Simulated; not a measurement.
# AlCo: computed property card

AlCo:
```yaml
crystal:
  lattice:
    - [0.00000, 2.36634, 2.36634]
    - [2.36634, 0.00000, 2.36634]
    - [2.36634, 2.36634, 0.00000]
  atoms:
    - { symbol: Co, position: [0.00000, 0.00000, 0.00000] }
    - { symbol: Al, position: [0.50000, 0.50000, 0.50000] }
```

Space group Fm-3m (No. 225), rock salt; conventional cell a = b = c = 4.7327 Å, α = β = γ = 90.00°.

Method: r²SCAN (plane waves, PAW). The cell and atoms are relaxed at this level. Other levels are named where they apply.

### Cell and energy

```json
{
 "volume_per_atom": "13.25 Å³",
 "density": "5.38 g/cm³",
 "Formation energy from the elements (no fitted shifts)": "0.47 eV/atom"
}
```

### Electronic structure

```json
{
  "electronic_character": "metallic (no gap)",
  "Density of states at the Fermi level": "0.43 states/eV per atom (mean over ±0.08 eV)"
}
```

### Magnetism

```json
{
 "magnetic_order": "non-magnetic (starting moments vanished)"
}
```

### Mechanics

```json
{
 "Bulk modulus (Birch–Murnaghan fit)": "1310 kbar",
 "Pressure derivative B′": "4.2",
 "Elastic constants (relaxed ions, GPa)": "C11 = 291, C12 = 50.7, C44 = -103",
 "mechanical_stability": "unstable (C has a negative eigenvalue)"
}
```

### Charges

```json
{
 "bader_charges": "Co -1.51, Al +1.51 e"
}
```

The start of the workflow was typed in or built on a structure type; neither database checked (COD, Materials Project) lists it. This rock-salt cell is hypothetical: the known AlCo phase has the CsCl structure. The cell was relaxed with r²SCAN under the symmetry of its start. The workflow began spin-polarised and lost its moments. The cell computed holds one magnetic atom, so no antiferromagnetic order was within reach. Its formation energy is positive at this level, so it is unstable against the elements, and the negative C44 means that it is not metastable either: a shear lowers its energy. As this level gives no gap, shear constants depend on the k-mesh and smearing (Fermi–Dirac, 0.1 eV here). The references are the lowest solids computed at this level, not always the standard phases.

Potentials: the earlier of the program's two PAW sets. The files were generated under PBE; for other functionals the program regenerates the frozen cores, and for LDA and PBEsol the local potential too.
